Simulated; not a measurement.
Input:

Input:
```yaml
crystal:
  lattice:
    - [6.0950048998, 0.0, 0.0]
    - [0.0, 7.2774170184, 0.0]
    - [0.0, 0.0, 5.888584105]
  atoms:
    - { symbol: Zn, position: [0.3853287507, 0.3292001233, 0.8519763494] }
    - { symbol: Zn, position: [0.6146712493, 0.6707998767, 0.3519763494] }
    - { symbol: Zn, position: [0.1146712493, 0.8292001233, 0.3519763494] }
    - { symbol: Zn, position: [0.8853287507, 0.1707998767, 0.8519763494] }
    - { symbol: Zn, position: [0.4725080169, 0.9545799503, 0.6963575195] }
    - { symbol: Zn, position: [0.5274919831, 0.0454200497, 0.1963575195] }
    - { symbol: Zn, position: [0.0274919831, 0.4545799503, 0.1963575195] }
    - { symbol: Zn, position: [0.9725080169, 0.5454200497, 0.6963575195] }
    - { symbol: N, position: [0.5812014515, 0.1279984329, 0.9017480522] }
    - { symbol: N, position: [0.4187985485, 0.8720015671, 0.4017480522] }
    - { symbol: N, position: [0.9187985485, 0.6279984329, 0.4017480522] }
    - { symbol: N, position: [0.0812014515, 0.3720015671, 0.9017480522] }
    - { symbol: Cl, position: [0.4138789614, 0.3799022435, 0.4057980789] }
    - { symbol: Cl, position: [0.5861210386, 0.6200977565, 0.9057980789] }
    - { symbol: Cl, position: [0.0861210386, 0.8799022435, 0.9057980789] }
    - { symbol: Cl, position: [0.9138789614, 0.1200977565, 0.4057980789] }
kpoints:
  mp_grid: { grid: [5, 4, 5] }
  band_path:
    path:
      - [[0.0, 0.0, 0.0], [0.5, 0.0, 0.0], [0.5, 0.5, 0.0], [0.0, 0.5, 0.0], [0.0, 0.0, 0.0], [0.0, 0.0, 0.5], [0.5, 0.0, 0.5], [0.5, 0.5, 0.5], [0.0, 0.5, 0.5], [0.0, 0.0, 0.5]]  # Γ-X-S-Y-Γ-Z-U-R-T-Z
      - [[0.5, 0.0, 0.0], [0.5, 0.0, 0.5]]  # X-U
      - [[0.0, 0.5, 0.0], [0.0, 0.5, 0.5]]  # Y-T
      - [[0.5, 0.5, 0.0], [0.5, 0.5, 0.5]]  # S-R
      - [VBM, CBM]
    npoints: 5
basis: { xc_grid: 2 }
hamiltonian:
  xc: pbesol
  pseudopotentials: { kind: paw }
scf:
  n_extra_bands: 32
  convergence: { dr2_threshold: 0.0000000001 }
  occupations: { method: fixed }
checkpoint: { write: static.run }
output:
  forces: true
  stress: true
  eigenvalues: true
  cutoff_correction: 700 eV
  dos:
    e_range: [-15.0, 12.0]
    de: 0.05
    nscf_kmesh: { grid: [7, 6, 7] }
    projected: { site_lists: { cell: [Cl, N, Zn] } }
```

Output (shortened):

```
Pseudopotential: Zn, paw, valence charge 12
Pseudopotential: N, paw, valence charge 5
Pseudopotential: Cl, paw, valence charge 7
Functional definition: PBEsol
Crystal: 16 atoms, lattice volume = 261.193 Å³
Basis set: ecut = 420 eV, 5111 PW (Γ), exchange–correlation on 90×100×80 points (8 copies of the dense FFT grid, shifted against one another)
Bands: 104, of which v1, the nominal top of the filled ones, is band 72 counted from 1 (71 counted from 0)
Symmetry: 4 space group operations
Space group: Pna21 (ITA 33), of the structure as read, at distance tolerance 6.4e-5 Å
k-points: 27 of 100 (time reversal used)
SCF iter   1: F=—  HF=-32012.349508 eV  |F-HF|=—  |Δ(HF+E_count)|=         —  Δρ=8.72e-3  dr2=1.99e-1  ethr=1.77e-3  ⟨swp⟩=4.9  Hψ=10244  notcnv=0  defer=755
preconditioner: auto → Resta (q_TF=auto, 2.471 Å⁻¹)
SCF iter   2: F=—  HF=-32012.294869 eV  |F-HF|=—  |Δ(HF+E_count)|=   5.46e-2  Δρ=2.00e-3  dr2=1.45e-2  ethr=1.38e-4  ⟨swp⟩=2.1  Hψ=5098  notcnv=0  defer=810
SCF iter   3: F=—  HF=-32012.291600 eV  |F-HF|=—  |Δ(HF+E_count)|=   3.27e-3  Δρ=1.10e-3  dr2=3.19e-3  ethr=1.00e-5  ⟨swp⟩=2.2  Hψ=4070  notcnv=0  defer=810
SCF iter   4: F=—  HF=-32012.291267 eV  |F-HF|=—  |Δ(HF+E_count)|=   3.33e-4  Δρ=4.89e-4  dr2=4.39e-4  ethr=2.21e-6  ⟨swp⟩=2.0  Hψ=3932  notcnv=0  defer=810
SCF iter   5: F=—  HF=-32012.291181 eV  |F-HF|=—  |Δ(HF+E_count)|=   8.59e-5  Δρ=2.13e-4  dr2=1.02e-4  ethr=3.05e-7  ⟨swp⟩=2.0  Hψ=3901  notcnv=0  defer=730
SCF iter   6: F=—  HF=-32012.291232 eV  |F-HF|=—  |Δ(HF+E_count)|=   5.14e-5  Δρ=5.66e-5  dr2=7.51e-6  ethr=7.08e-8  ⟨swp⟩=2.0  Hψ=3456  notcnv=0  defer=696
SCF iter   7: F=—  HF=-32012.291058 eV  |F-HF|=—  |Δ(HF+E_count)|=   1.74e-4  Δρ=4.77e-5  dr2=3.31e-6  ethr=5.22e-9  ⟨swp⟩=2.0  Hψ=4056  notcnv=0  defer=696
SCF iter   8: F=—  HF=-32012.291056 eV  |F-HF|=—  |Δ(HF+E_count)|=   1.83e-6  Δρ=7.74e-6  dr2=1.65e-7  ethr=2.30e-9  ⟨swp⟩=2.0  Hψ=3840  notcnv=0  defer=696
SCF iter  13: F=-32012.291056 eV  HF=-32012.291056 eV  |F-HF|=1.09e-11  |Δ(HF+E_count)|=  1.82e-11  Δρ=8.90e-8  dr2=1.45e-11  ethr=1.00e-12  ⟨swp⟩=3.1  Hψ=6863  notcnv=0
SCF 1 converged in 13 iterations: F = -32012.291056 eV  dr2 = 1.45e-11
NSCF: frozen V_eff on 64 k-points
NSCF: frozen V_eff on 64 k-points
NSCF: frozen V_eff on 64 k-points
NSCF: frozen V_eff on 64 k-points
NSCF: frozen V_eff on 6 k-points
NSCF: frozen V_eff on 11 k-points
NSCF: frozen V_eff on 14 k-points
NSCF: frozen V_eff on 18 k-points
NSCF: frozen V_eff on 18 k-points
NSCF: frozen V_eff on 10 k-points
NSCF: frozen V_eff on 70 k-points
NSCF: frozen V_eff on 64 k-points
SCF converged after 13 iterations
Free energy (F): -32012.291056 eV
Harris-Foulkes:  -32012.291056 eV  (|F-HF|=1.09e-11)
Internal energy: -32012.291056 eV  (E = F + TS)
E sigma→0 (E₀):  -32012.291056 eV
Estimated correction to a cutoff of 700 eV: -0.043251 eV
Fermi energy:    5.605025 eV
--- Per-component energies (eV) ---
  E_band       = 54.433146
  E_kinetic    = 2207.202566
  E_local      = -17060.937127  (includes V_loc(G=0)·N_el)
  E_nonlocal   = 5222.837244
  E_hartree    = 7058.188930
  E_xc         = -1743.515570
  E_vxc        = -1204.228566  (∫ρ·V_xc dr)
  E_paw        = -17379.858576  (= ΣΔE_a)
  E_vpaw       = -3226.816983  (= ΣTr[D̂ρ^β])
  E_aug_tail   = -0.002125  (compensation charges beyond the density's cutoff)
  E_ewald      = -10323.011362
  E_core_change = 6.804963  (= ΣΔE_core)
  E_smearing   =  0.000000  (= −TS)
  E_closure    =  0.000000  (closes the sum)
  Σ components = -32012.291056   (vs F -32012.291056, Δ=0.00e0)
  [band-id]    e_kinetic+e_local+e_nonlocal+2·e_hartree+e_vxc+e_vpaw+e_augmentation_tail = 54.432869   (vs E_band 54.433146, Δ=-2.77e-4)
--- Forces (eV/Å), atoms counted from 1 ---
  atom   1  Zn     0.00012727     0.00035196     0.00009847
  atom   2  Zn    -0.00012727    -0.00035196     0.00009847
  atom   3  Zn    -0.00012727     0.00035196     0.00009847
  atom   4  Zn     0.00012727    -0.00035196     0.00009847
  atom   5  Zn    -0.00005051     0.00007192     0.00009503
  atom   6  Zn     0.00005051    -0.00007192     0.00009503
  atom   7  Zn     0.00005051     0.00007192     0.00009503
  atom   8  Zn    -0.00005051    -0.00007192     0.00009503
  atom   9  N      0.00017273    -0.00032628    -0.00010918
  atom  10  N     -0.00017273     0.00032628    -0.00010918
  atom  11  N     -0.00017273    -0.00032628    -0.00010918
  atom  12  N      0.00017273     0.00032628    -0.00010918
  atom  13  Cl     0.00005274    -0.00000033    -0.00008432
  atom  14  Cl    -0.00005274     0.00000033    -0.00008432
  atom  15  Cl    -0.00005274    -0.00000033    -0.00008432
  atom  16  Cl     0.00005274     0.00000033    -0.00008432
  max |Σ_I F_I| component: 6.24e-8 eV/Å
--- Stress (GPa, compression-positive) ---
        0.000453       0.000000       0.000000
        0.000000       0.011818       0.000000
        0.000000       0.000000       0.004200
  P = ⅓ Tr σ = 0.0055 GPa (0.055 kbar)
--- Band table (eV; the first three rows and the last of 27) ---
  k-point 0: bands = ["-9.2351", "-8.7781", "-8.7165", "-8.4868", "-8.0040", "-7.8531", "-7.6772", "-7.2191", "-0.8821", "-0.8123", "-0.8037", "-0.7505", "-0.3813", "-0.3795", "-0.3491", "-0.0840", "0.0140", "0.0638", "0.1910", "0.2072", "0.2112", "0.2148", …
  k-point 1: bands = ["-9.1763", "-8.7500", "-8.7486", "-8.5126", "-7.9903", "-7.7971", "-7.7356", "-7.2847", "-0.7968", "-0.7803", "-0.7314", "-0.7265", "-0.4442", "-0.3687", "-0.3177", "-0.1443", "-0.0008", "0.0652", "0.1586", "0.1723", "0.1818", "0.1932", …
  k-point 2: bands = ["-9.0265", "-8.8590", "-8.6728", "-8.5824", "-7.9441", "-7.8532", "-7.6464", "-7.4510", "-0.7092", "-0.6592", "-0.6173", "-0.6128", "-0.5500", "-0.3804", "-0.2388", "-0.2159", "-0.0639", "-0.0060", "0.0081", "0.0164", "0.1276", "0.1537", …
  k-point 26: bands = ["-8.8199", "-8.8194", "-8.6999", "-8.6988", "-7.8827", "-7.8811", "-7.6551", "-7.6547", "-0.6995", "-0.6665", "-0.6354", "-0.6100", "-0.3907", "-0.3691", "-0.2997", "-0.2743", "-0.1022", "-0.0682", "-0.0249", "0.0177", "0.0984", …
```

Cost: around 18 core-minutes (rough) on shared cores.

Space group Pna2_1. The first step of the workflow began from a Materials Project structure, measured or hypothetical; the Crystallography Open Database files this formula in space group No. 33, but the cells were not matched. Its standing as an ambient phase is unchecked. The cell was relaxed with PBEsol under the symmetry of its start; whether a distortion lowers the energy is not shown.

Potentials: the later of the program's two PAW sets.

The program is a plane-wave DFT code.
